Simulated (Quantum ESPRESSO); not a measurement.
K(BH)3, space group Fm-3m (No. 225):

```yaml
crystal:
  lattice:
    - [0.00000, 4.44993, 4.44993]
    - [4.44993, 0.00000, 4.44993]
    - [4.44993, 4.44993, 0.00000]
  atoms:
    - { symbol: K, position: [0.25000, 0.25000, 0.25000] }
    - { symbol: K, position: [0.75000, 0.75000, 0.75000] }
    - { symbol: B, position: [0.86256, 0.13744, 0.86256] }
    - { symbol: B, position: [0.13744, 0.86256, 0.13744] }
    - { symbol: B, position: [0.86256, 0.13744, 0.13744] }
    - { symbol: B, position: [0.13744, 0.86256, 0.86256] }
    - { symbol: B, position: [0.86256, 0.86256, 0.13744] }
    - { symbol: B, position: [0.13744, 0.13744, 0.86256] }
    - { symbol: H, position: [0.72686, 0.72686, 0.27314] }
    - { symbol: H, position: [0.27314, 0.27314, 0.72686] }
    - { symbol: H, position: [0.27314, 0.72686, 0.72686] }
    - { symbol: H, position: [0.72686, 0.27314, 0.27314] }
    - { symbol: H, position: [0.72686, 0.27314, 0.72686] }
    - { symbol: H, position: [0.27314, 0.72686, 0.27314] }
```
Geometry: a computed entry of the Materials Project; it was not checked against measured cells. It is K(BH)3 in Fm-3m; whether this form has been observed was not checked. Stability against distortions was not tested.

```json
[
 {"site": "K", "Wyckoff letter": "c", "site symmetry": "-43m"},
 {"site": "B", "Wyckoff letter": "e", "site symmetry": "4mm"},
 {"site": "H", "Wyckoff letter": "e", "site symmetry": "4mm"}
]
```

Cores are frozen. Against all-electron runs on small test molecules, this scheme's |Vzz| missed by +19 % on B, −3 to +1 % on H.

Question: Where does symmetry force the field gradient to vanish or to be axial, and what does PBE PAW (JTH datasets; density from pw.x of a modified build of Quantum ESPRESSO, gradients reconstructed from it by a script) give?

Answer: 
| site | by symmetry | Vzz (a.u.) | η_Q |
|---|---|---|---|
| K | vanishes (cubic site) | 0 | – |
| B | axial, η = 0 (an axis of order 3 or more) | -0.087 | 0.00 |
| H | axial, η = 0 (an axis of order 3 or more) | 0.192 | 0.00 |
